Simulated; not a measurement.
A plane-wave DFT run (scalar-relativistic PAW potentials unless the input names others): input and command.

```yaml
crystal:
  lattice:
    - [4.1311684485, 0.0, 0.0]
    - [0.0, 4.1311684485, 0.0]
    - [0.0, 0.0, 4.1311684485]
  atoms:
    - { symbol: Cu, position: [0.0, 0.5, 0.5] }
    - { symbol: Cu, position: [0.5, 0.0, 0.5] }
    - { symbol: Cu, position: [0.5, 0.5, 0.0] }
    - { symbol: Te, position: [0.0, 0.0, 0.0] }
basis:
  ecutwfc: 420
kpoints:
  mp_grid: { grid: [10, 10, 10] }
hamiltonian:
  xc: lda
  hubbard: { sites: [{ species: Cu, l: d, u_eff: 20.0 }] }
scf:
  occupations: { method: gaussian, width: 0.1 }
  max_iter: 80
output:
  forces: true
  eigenvalues: true
  stress: true
```

```bash
dft run input.yaml --threads 1 --pin off --max-ram 1331MiB --backend cpu --events-out ev --progress --plain --runs-dir out
```

Abridged log:
```
Basis set: ecut = 420 eV, 1357 PW (Γ)
Bands: 44, of which v1, the nominal top of the filled ones, is band 37 counted from 1 (36 counted from 0)
Symmetry: 48 space group operations
k-points: 56 of 1000
SCF iter   1: F=—  HF=-26490.647340 eV  |F-HF|=—  |Δ(HF+E_count)|=         —  Δρ=2.32e-2  dr2=5.60e-1  ethr=7.66e-4  ⟨swp⟩=1.1  Hψ=11698  notcnv=0
SCF iter   2: F=—  HF=-26490.527507 eV  |F-HF|=—  |Δ(HF+E_count)|=   1.20e-1  Δρ=1.13e-2  dr2=1.95e-1  ethr=7.66e-4  ⟨swp⟩=3.0  Hψ=4223  notcnv=0
SCF iter   3: F=—  HF=-26490.480156 eV  |F-HF|=—  |Δ(HF+E_count)|=   4.74e-2  Δρ=9.74e-3  dr2=5.82e-2  ethr=2.67e-4  ⟨swp⟩=2.0  Hψ=3950  notcnv=0  defer=4
SCF iter   4: F=—  HF=-26490.454058 eV  |F-HF|=—  |Δ(HF+E_count)|=   2.61e-2  Δρ=2.53e-3  dr2=6.09e-3  ethr=7.97e-5  ⟨swp⟩=2.0  Hψ=4097  notcnv=0  defer=43
SCF iter   5: F=—  HF=-26490.452840 eV  |F-HF|=—  |Δ(HF+E_count)|=   1.22e-3  Δρ=1.07e-3  dr2=1.22e-3  ethr=8.34e-6  ⟨swp⟩=2.9  Hψ=3589  notcnv=0  defer=43
SCF iter   6: F=—  HF=-26490.452420 eV  |F-HF|=—  |Δ(HF+E_count)|=   4.21e-4  Δρ=3.24e-4  dr2=1.12e-4  ethr=1.67e-6  ⟨swp⟩=1.8  Hψ=2517  notcnv=0  defer=43
SCF iter   7: F=—  HF=-26490.452426 eV  |F-HF|=—  |Δ(HF+E_count)|=   6.40e-6  Δρ=1.18e-4  dr2=1.95e-5  ethr=1.53e-7  ⟨swp⟩=2.0  Hψ=3431  notcnv=0  defer=43
SCF iter   8: F=—  HF=-26490.452415 eV  |F-HF|=—  |Δ(HF+E_count)|=   1.07e-5  Δρ=2.06e-5  dr2=2.28e-7  ethr=2.67e-8  ⟨swp⟩=2.0  Hψ=3435  notcnv=0  defer=43
SCF iter   9: F=-26490.452415 eV  HF=-26490.452415 eV  |F-HF|=4.37e-10  |Δ(HF+E_count)|=   6.52e-8  Δρ=2.81e-6  dr2=3.03e-9  ethr=1.37e-10  ⟨swp⟩=7.8  Hψ=10827  notcnv=0
SCF 1 converged in 9 iterations: F = -26490.452415 eV  dr2 = 3.03e-9
SCF converged after 9 iterations
Free energy (F): -26490.452415 eV
Harris-Foulkes:  -26490.452415 eV  (|F-HF|=4.37e-10)
Internal energy: -26490.450340 eV  (E = F + TS)
E sigma→0 (E₀):  -26490.451378 eV
Entropy (-TS):   -0.002075 eV (-0.519 meV/atom)
Fermi energy:    12.140673 eV
--- Forces (eV/Å), atoms counted from 1 ---
  atom   1  Cu     0.00000000     0.00000000     0.00000000
  atom   2  Cu     0.00000000     0.00000000     0.00000000
  atom   3  Cu     0.00000000     0.00000000     0.00000000
  atom   4  Te     0.00000000     0.00000000     0.00000000
--- Stress (GPa, compression-positive) ---
       -9.527148       0.000000       0.000000
        0.000000      -9.527148       0.000000
        0.000000       0.000000      -9.527148
  P = ⅓ Tr σ = -9.5271 GPa (-95.271 kbar)
Occupation matrices written to <dir>
```

Task: What is wrong with this input?

Result: The fault is an enormous or negative U (hamiltonian.hubbard: not typed → {"sites": [{"species": "Cu", "l": "d", "u_eff": 20.0}]}, the first being the value of the sound run). Setting it back cures it. The run converged all the same, with an energy at zero smearing 566 meV/atom above the reference's (the Hamiltonian itself differs), pressure -9.53 GPa, largest force 0.000 eV/Å, no gap on the mesh, so convergence alone doesn't show that an input is right. A reference run from the same start on usual settings converged with pressure -16.40 GPa, largest force 0.000 eV/Å, no gap on the mesh.

Timing: of two timed runs behind this (inputs of 4 atoms), the shorter took 12 s of wall time and the longer 16 s, on one thread (processor not recorded). Among them: LDA single point, 12 s. The program was a development build.
